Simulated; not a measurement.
Starting cell, FeCo (CsCl type):

```xyz
2
Lattice="2.8387 0.0000 0.0000 0.0000 2.8387 0.0000 0.0000 0.0000 2.8387" Properties=species:S:1:pos:R:3 pbc="T T T"
Fe     0.0000     0.0000     0.0000
Co     1.4193     1.4193     1.4193
```

In each cell atom 1 (Fe, nearest neighbour Co at 2.458 Å; its periodic images, 2.8 Å or more away, move with it) moves by s·(-0.577, 0.577, 0.577) (towards the nearest neighbour), the rest being held.

These are r2SCAN (plane waves to 500 eV, PAW, scalar-relativistic) values and carry that method's errors. k mesh 13×13×13 (Γ-centred), Fermi-Dirac smearing 0.05 eV. Left out: 4 of 11 points, with atoms too close for the PAW data. With partly filled bands, energies and forces of such displacements shift with the k mesh and the smearing. F∥ is the force on the atom along that direction. On this mesh the relaxed cell isn't quite at rest: it carries a pressure of 0.1 GPa (compression positive) at the zero of the scan. FeCo was relaxed with its symmetry unable to fall. Relaxed FeCo ends ferromagnetic. Other magnetic orders were not checked, so this need not be the ground state.

```tsv
s (Å)	F∥ (eV/Å)
-0.444	5.011
-0.296	2.761
-0.148	1.256
0.000	0.000
0.148	-1.256
0.296	-2.761
0.444	-5.011
```

Q: What is the force constant k = d²E/ds² of this move at s = 0?

A: 8.21 eV/Å². The forces along the line at the two nearest points give (1.256 − (-1.256)) / (2·0.148) = 8.49 eV/Å²; the next pair corrects for the finite step.

Q: With two atoms in the cell this is the zone-centre optical mode. What wavenumber follows?

A: 279 cm⁻¹. Reduced mass μ = 28.67 u; ν̃ = 521.5·√(k/μ) with k = 8.21 eV/Å².

(A displaced cell: forces are minus the slopes of the energy, force constants its curvatures, and phonons follow from these.)
